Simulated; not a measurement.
CdSe with an Se vacancy: gradients before and after relaxing the atoms

Start: a supercell of CdSe (wurtzite type, P6_3mc) built from a structure deposited in the COD (the entry's cell lengths or inner coordinates differ somewhat from later room-temperature determinations), with all atoms left at the host's positions.

```xyz
47
Lattice="12.9000 0.0000 0.0000 -4.3000 7.4478 0.0000 0.0000 0.0000 14.0400" Properties=species:S:1:pos:R:3 pbc="T T T"
Cd    0.0000    2.4826    0.0000
Cd    0.0000    2.4826    7.0200
Cd   -2.1500    6.2065    0.0000
Cd   -2.1500    6.2065    7.0200
Cd    4.3000    2.4826    0.0000
Cd    4.3000    2.4826    7.0200
Cd    2.1500    6.2065    0.0000
Cd    2.1500    6.2065    7.0200
Cd    8.6000    2.4826    0.0000
Cd    8.6000    2.4826    7.0200
Cd    6.4500    6.2065    0.0000
Cd    6.4500    6.2065    7.0200
Cd    2.1500    1.2413    3.5100
Cd    2.1500    1.2413   10.5300
Cd    0.0000    4.9652    3.5100
Cd    0.0000    4.9652   10.5300
Cd    6.4500    1.2413    3.5100
Cd    6.4500    1.2413   10.5300
Cd    4.3000    4.9652    3.5100
Cd    4.3000    4.9652   10.5300
Cd   10.7500    1.2413    3.5100
Cd   10.7500    1.2413   10.5300
Cd    8.6000    4.9652    3.5100
Cd    8.6000    4.9652   10.5300
Se    0.0000    2.4826    9.7227
Se   -2.1500    6.2065    2.7027
Se   -2.1500    6.2065    9.7227
Se    4.3000    2.4826    2.7027
Se    4.3000    2.4826    9.7227
Se    2.1500    6.2065    2.7027
Se    2.1500    6.2065    9.7227
Se    8.6000    2.4826    2.7027
Se    8.6000    2.4826    9.7227
Se    6.4500    6.2065    2.7027
Se    6.4500    6.2065    9.7227
Se    2.1500    1.2413    6.2127
Se    2.1500    1.2413   13.2327
Se    0.0000    4.9652    6.2127
Se    0.0000    4.9652   13.2327
Se    6.4500    1.2413    6.2127
Se    6.4500    1.2413   13.2327
Se    4.3000    4.9652    6.2127
Se    4.3000    4.9652   13.2327
Se   10.7500    1.2413    6.2127
Se   10.7500    1.2413   13.2327
Se    8.6000    4.9652    6.2127
Se    8.6000    4.9652   13.2327
```

Atom numbers follow the list; atoms alike are taken as one site, whose name carries the number of the first.

Computed with an electronic-structure code: DFT, PBE, plane waves and PAW, scalar-relativistic, 420 eV cutoff, Γ-centred 2×3×2 k-points, Fermi–Dirac smearing 0.01 eV, cell charge +2.

The largest force at the start is 0.88 eV/Å. Relaxing the ions at fixed cell moves them by 0.558 Å at most (atom 21, Cd) and 0.170 Å rms.

```json
{"site": "Cd3", "atom": "3", "moved (Å)": "0.072", "first shell before": "4 Se at 2.61–2.70 Å", "first shell after": "4 Se at 2.58–2.66 Å", "V_zz before (10²¹ V/m²)": "4.11", "η before": "0.24"}
{"site": "Cd13", "atom": "13", "moved (Å)": "0.480", "first shell before": "3 Se at 2.61–2.70 Å", "first shell after": "3 Se at 2.56–2.59 Å", "V_zz before (10²¹ V/m²)": "19.20", "η before": "0.14"}
{"site": "Cd15", "atom": "15", "moved (Å)": "0.487", "first shell before": "3 Se at 2.61–2.70 Å", "first shell after": "3 Se at 2.56–2.59 Å", "V_zz before (10²¹ V/m²)": "19.27", "η before": "0.16"}
{"site": "Cd16", "atom": "16", "moved (Å)": "0.052", "first shell before": "4 Se at 2.61–2.70 Å", "first shell after": "4 Se at 2.61–2.67 Å", "V_zz before (10²¹ V/m²)": "4.82", "η before": "0.06"}
{"site": "Cd18", "atom": "18", "moved (Å)": "0.026", "first shell before": "4 Se at 2.61–2.70 Å", "first shell after": "4 Se at 2.62–2.63 Å", "V_zz before (10²¹ V/m²)": "3.17", "η before": "0.06"}
{"site": "Cd21", "atom": "21", "moved (Å)": "0.558", "first shell before": "3 Se at 2.61–2.70 Å", "first shell after": "3 Se at 2.56 Å", "V_zz before (10²¹ V/m²)": "19.78", "η before": "0.17"}
{"site": "Cd23", "atom": "23", "moved (Å)": "0.237", "first shell before": "4 Se at 2.61–2.70 Å", "first shell after": "4 Se at 2.57–2.66 Å", "V_zz before (10²¹ V/m²)": "1.70", "η before": "0.36"}
{"site": "Se26", "atom": "26", "moved (Å)": "0.118", "first shell before": "4 Cd at 2.61–2.70 Å", "first shell after": "4 Cd at 2.59–2.66 Å", "V_zz before (10²¹ V/m²)": "13.86", "η before": "0.29"}
{"site": "Se28", "atom": "28", "moved (Å)": "0.107", "first shell before": "4 Cd at 2.61–2.70 Å", "first shell after": "4 Cd at 2.56–2.65 Å", "V_zz before (10²¹ V/m²)": "10.43", "η before": "0.54"}
{"site": "Se32", "atom": "32", "moved (Å)": "0.117", "first shell before": "4 Cd at 2.61–2.70 Å", "first shell after": "4 Cd at 2.56–2.65 Å", "V_zz before (10²¹ V/m²)": "10.01", "η before": "0.57"}
{"site": "Se34", "atom": "34", "moved (Å)": "0.118", "first shell before": "4 Cd at 2.61–2.70 Å", "first shell after": "4 Cd at 2.56–2.65 Å", "V_zz before (10²¹ V/m²)": "9.67", "η before": "0.50"}
{"site": "Se36", "atom": "36", "moved (Å)": "0.024", "first shell before": "4 Cd at 2.61–2.70 Å", "first shell after": "4 Cd at 2.56–2.66 Å", "V_zz before (10²¹ V/m²)": "8.99", "η before": "0.12"}
{"site": "Se37", "atom": "37", "moved (Å)": "0.052", "first shell before": "4 Cd at 2.61–2.70 Å", "first shell after": "4 Cd at 2.55–2.67 Å", "V_zz before (10²¹ V/m²)": "8.41", "η before": "0.20"}
{"site": "Se39", "atom": "39", "moved (Å)": "0.063", "first shell before": "4 Cd at 2.61–2.70 Å", "first shell after": "4 Cd at 2.55–2.67 Å", "V_zz before (10²¹ V/m²)": "8.46", "η before": "0.22"}
{"site": "Se44", "atom": "44", "moved (Å)": "0.017", "first shell before": "4 Cd at 2.61–2.70 Å", "first shell after": "4 Cd at 2.56–2.65 Å", "V_zz before (10²¹ V/m²)": "8.35", "η before": "0.05"}
{"site": "Se45", "atom": "45", "moved (Å)": "0.063", "first shell before": "4 Cd at 2.61–2.70 Å", "first shell after": "4 Cd at 2.55–2.66 Å", "V_zz before (10²¹ V/m²)": "8.64", "η before": "0.19"}
```

Problem. What are V_zz and η after the relaxation?

Solution. 

```json
{"site": "Cd3", "atom": "3", "V_zz after": "3.48", "η after": "0.92", "change of V_zz": "-0.63"}
{"site": "Cd13", "atom": "13", "V_zz after": "24.8", "η after": "0.07", "change of V_zz": "+5.63"}
{"site": "Cd15", "atom": "15", "V_zz after": "24.7", "η after": "0.10", "change of V_zz": "+5.47"}
{"site": "Cd16", "atom": "16", "V_zz after": "2.02", "η after": "0.86", "change of V_zz": "-2.80"}
{"site": "Cd18", "atom": "18", "V_zz after": "0.82", "η after": "0.22", "change of V_zz": "-2.35"}
{"site": "Cd21", "atom": "21", "V_zz after": "24.9", "η after": "0.04", "change of V_zz": "+5.13"}
{"site": "Cd23", "atom": "23", "V_zz after": "-5.56", "η after": "0.32", "change of V_zz": "-7.26"}
{"site": "Se26", "atom": "26", "V_zz after": "-6.75", "η after": "0.76", "change of V_zz": "–"}
{"site": "Se28", "atom": "28", "V_zz after": "5.99", "η after": "0.31", "change of V_zz": "-4.44"}
{"site": "Se32", "atom": "32", "V_zz after": "4.68", "η after": "0.30", "change of V_zz": "–"}
{"site": "Se34", "atom": "34", "V_zz after": "5.06", "η after": "0.16", "change of V_zz": "–"}
{"site": "Se36", "atom": "36", "V_zz after": "7.06", "η after": "0.37", "change of V_zz": "-1.93"}
{"site": "Se37", "atom": "37", "V_zz after": "5.16", "η after": "0.35", "change of V_zz": "–"}
{"site": "Se39", "atom": "39", "V_zz after": "5.17", "η after": "0.26", "change of V_zz": "–"}
{"site": "Se44", "atom": "44", "V_zz after": "6.57", "η after": "0.36", "change of V_zz": "–"}
{"site": "Se45", "atom": "45", "V_zz after": "5.72", "η after": "0.12", "change of V_zz": "–"}
```

The largest change of V_zz along a kept axis is on Cd23, from 1.70 to -5.56. The whole tensor moves most on Se26, by 13.10 along its most changed direction. In per cent, |V_zz| changes by -74 to +29 on Cd, -43 to -22 on Se (all sites that start above 2, bar those whose gradient vanishes or changes sign or whose main axis turns by over 40°). Where |V_zz| stays above 0.1 and the axes keep their order, η moves most on Cd16, from 0.06 to 0.86. On Cd23, Cd2, Cd12, Cd10, Cd4, Se41, Se43, Se42 and 2 more sites (not all in the table) V_xx and V_yy change places (or their axes turn by over 50°), so the two values of η hide a larger change. V_zz changes sign on Cd23 (same axis), Cd2 (same axis), Cd12 (axis turned by 21°), Cd10 (axis turned by 35°), Cd4 (axis turned by 11°), Cd19 (axis turned by 12°), Se42 (axis turned by 15°), Se46 (axis turned by 13°) and 1 more site (not all in the table). On Se26, Se32, Se34, Se45, Se39, Se37, Se44, Cd22 and 11 more sites (not all in the table) the largest principal value lies along another axis in the second run, so the two V_zz can't be compared directly. The table leaves out 31 of the 47 sites, with |V_zz| up to 24.45; their tensors move by 8.49 at most along any direction. The statements above cover all sites. The electronic state changes along with the positions (a gap opens), so the changes aren't those of geometry alone. The host's own positions weren't relaxed first, so part of the change far from the defect can be the host's relaxation.

The defect repeats with the cell of 47 atoms, so it feels its images: sites between two images don't show the values beside a lone defect, and zeros or small values of η there can come from the images' arrangement. Cd and Se carry a gradient in the pure host already, so the values there aren't the defect's effect alone. A uniform background compensates the cell's charge. Without spin–orbit coupling (the program notes it for Cd) the gradients can shift by some per cent, and by up to a factor of two, as the program warns.
Before: The run isn't spin-polarised, and a state with spin may lie lower. The defect cell has no gap above 0.1 eV on its mesh, so the values can hang on the smearing and the k-mesh. The neighbours have not yet relaxed around the defect (largest force 0.88 eV/Å), so a real crystal will differ.
After: With a gap of 0.6 eV on this mesh, small gradients can still move by 0.1 × 10²¹ V/m² or more as the k-mesh gets denser.

Timing: of two timed runs behind this (inputs of 47 atoms), the shorter took 6.3 min of wall time and the longer 19 min, on 4 threads of Arm Neoverse V2. Launch command: `dft run input.yaml --threads 4 --pin off --max-ram 10240MiB --backend cpu --events-out ev --progress --plain --runs-dir out`. The machines were shared, so the times are rough. The program was a development build.
